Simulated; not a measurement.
# Sc₂BN: competing structures

Level of theory: DFT PBE, scalar-relativistic, plane waves, PAW. Settings: cutoff 420 eV, Γ-centred meshes spaced at most about 0.3 Å⁻¹, and about 0.25 Å⁻¹ or finer for metals (2π included), Gaussian smearing. No spin polarisation.

Formation energies are uncorrected and refer to the elements' standard structures at the same level (N₂ as a molecule).

Temperature and zero-point effects are left out. Larger cells and other orderings weren't all tried, so the list isn't exhaustive.

Invented guesses were relaxed alike, and ends that match in structure were merged. ΔE counts from the first row. Coordination counts B or N atoms around Sc (for each partner element, those within 1.25 times its shortest distance or 1.15 times the sum of covalent radii, where it is the nearest in units of that sum or under 1.3; a plus sign parts groups by distance over the sum of covalent radii; a slash parts the counts of unlike sites). The ends were matched against large subsets of the Crystallography Open Database and the Materials Project, so a missing match doesn't prove that a structure is unreported.

```csv
#,reached from,type and space group,atoms,Å³/atom,coordination,ΔE (meV/atom),gap on mesh (eV),in databases
1,"CuAuO2 type (C2/m), changed on relaxing",R-3m (No. 166),4,13.1,Sc 6,0,0.00,no match
2,LiCrS2 type (P-3m1),P-3m1 (No. 164),4,13.0,Sc 6,138,0.00,no match
3,random cell,P4/nmm (No. 129),8,14.8,Sc 4/4+4,264,0.00,no match
4,Ti2HPd type (P4/mmm),P4/mmm (No. 123),8,13.4,Sc 1+4/4+4+1,588,0.00,no match
5,random cell,P3m1 (No. 156),4,19.5,Sc 1+1+1/3,864,0.00,no match
6,random cell,P6_3/mmc (No. 194),8,17.7,Sc 3/2+3,1642,0.00,no match
```

The lowest: Space group R-3m (No. 166), trigonal, a = 3.203 Å, c = 17.713 Å. Sc has 3 N at 2.25 Å and 3 B at 2.49 Å; around B lie 6 Sc at 2.49 Å; N has 6 Sc at 2.25 Å. Its energy over the elements is −0.87 eV/atom. It lies below the elements, which doesn't yet make it stable against other compounds or structures. An observed structure of this formula, if there is one, may be missing.

```cif
data_structure
_symmetry_space_group_name_H-M 'R-3m:H'
_symmetry_Int_Tables_number 166
_cell_length_a 3.2034
_cell_length_b 3.2034
_cell_length_c 17.7127
_cell_angle_alpha 90.000
_cell_angle_beta 90.000
_cell_angle_gamma 120.000
_cell_volume 157.41
loop_
_atom_site_label
_atom_site_type_symbol
_atom_site_symmetry_multiplicity
_atom_site_Wyckoff_symbol
_atom_site_fract_x
_atom_site_fract_y
_atom_site_fract_z
_atom_site_occupancy
Sc1 Sc 6 c 0.00000 0.00000 0.76111 1
B1 B 3 a 0.00000 0.00000 0.00000 1
N1 N 3 b 0.66667 0.33333 0.83333 1
```

The second: Space group P-3m1 (No. 164), trigonal, a = 3.178 Å, c = 5.959 Å. Sc is surrounded by 3 N at 2.25 Å and 3 B at 2.49 Å; B is surrounded by 6 Sc at 2.49 Å, 2 N at 2.98 Å and 6 B at 3.18 Å; N has 6 Sc at 2.25 Å and 2 B at 2.98 Å. Counting B or N atoms around Sc, the first and the second both have Sc 6. Cells relaxed within their symmetry can be saddle points.

```cif
data_structure
_symmetry_space_group_name_H-M 'P 1'
_symmetry_Int_Tables_number 1
_cell_length_a 3.1776
_cell_length_b 3.1776
_cell_length_c 5.9587
_cell_angle_alpha 90.000
_cell_angle_beta 90.000
_cell_angle_gamma 120.000
_cell_volume 52.11
loop_
_atom_site_label
_atom_site_type_symbol
_atom_site_fract_x
_atom_site_fract_y
_atom_site_fract_z
_atom_site_occupancy
Sc1 Sc 0.66667 0.33333 0.78173 1
Sc2 Sc 0.33333 0.66667 0.21827 1
B1 B 0.00000 0.00000 0.50000 1
N1 N 0.00000 0.00000 0.00000 1
```

Some types were kept out of the candidates beforehand, so the set may lack a known form.
